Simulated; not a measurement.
In r²SCAN in a plane-wave PAW code, V₂GeB₂ in the hexagonal phase (P-6m2; V on 2h, Ge on 1a, B on 1b, B on 1f) relaxes to a = 3.004 Å, c = 6.679 Å. Against the elements it lies at -0.62 eV/atom, with no fitted shifts.

Electronic character: metallic (no gap). Gap from r²SCAN with spin–orbit coupling: none (metallic). The magnetic state found is non-magnetic (starting moments vanished).

The bulk modulus is 2150 kbar. Bader charges are V +1.12, Ge -0.75, B -0.76 to -0.73 e.

The start of the workflow was typed in or built on a structure type; neither database checked (COD, Materials Project) lists it. Its standing as an ambient phase is unchecked. The r²SCAN relaxation kept the symmetry of its start; its stability against distortions is not shown here. The workflow began spin-polarised and lost its moments. The references are the lowest solids computed at this level, not always the standard phases. Scalar-relativistic: spin–orbit coupling is off unless named, which matters more the heavier the elements.

Potentials: the earlier of the program's two PAW sets. The files were generated under PBE; for other functionals the program regenerates the frozen cores, and for LDA and PBEsol the local potential too.
